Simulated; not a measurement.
Fe:
```yaml
crystal:
  lattice:
    - [-1.37562, 1.37562, 1.37562]
    - [1.37562, -1.37562, 1.37562]
    - [1.37562, 1.37562, -1.37562]
  atoms:
    - { symbol: Fe, position: [0.00000, 0.00000, 0.00000] }
```
The run is spin-polarised; directions of the spins, atom by atom: ↑.

Relaxed with LDA. Special points in fractions of this cell's reciprocal vectors: Γ (0.000, 0.000, 0.000); H (0.500, -0.500, 0.500); N (0.000, 0.000, 0.500); P (0.250, 0.250, 0.250).

List the band energies nearest the Fermi level at these points for DFT-LDA with PAW potentials.

In eV from the Fermi level; about four levels below and three above (degenerate sets whole), none deeper than 8.9 eV; … stands for higher levels left out (at Γ ↑ these include the twofold e_g level, which lies between the levels shown and the Fermi level); points with the same levels are listed once.

```
k                            below           above
---  -----------------------------  --------------
Γ ↑              -2.56 -2.56 -2.56               …
H ↑                    -5.44 -5.44  0.27 0.27 0.27
N ↑        -5.55 -3.83 -0.97 -0.77          0.26 …
P ↑  -3.66 -3.66 -3.66 -0.72 -0.72               …
Γ ↓        -8.82 -0.85 -0.85 -0.85               …
H ↓                    -3.92 -3.92  2.22 2.22 2.22
N ↓                    -4.36 -2.29  0.65 1.15 1.53
P ↓              -2.35 -2.35 -2.35     1.59 1.59 …
```

Space group Im-3m (bcc (W type)). The cell was relaxed with LDA under the symmetry of its start. The final state is ferromagnetic, chosen from 3 collinear starts compared on coarse meshes (ties went to the first, and starts can fall back to one state), not a proven ground state. Textbook magnetic order: ferromagnetic.

Potentials: the earlier of the program's two PAW sets. The files were generated under PBE; for other functionals the program regenerates the frozen cores, and for LDA and PBEsol the local potential too.
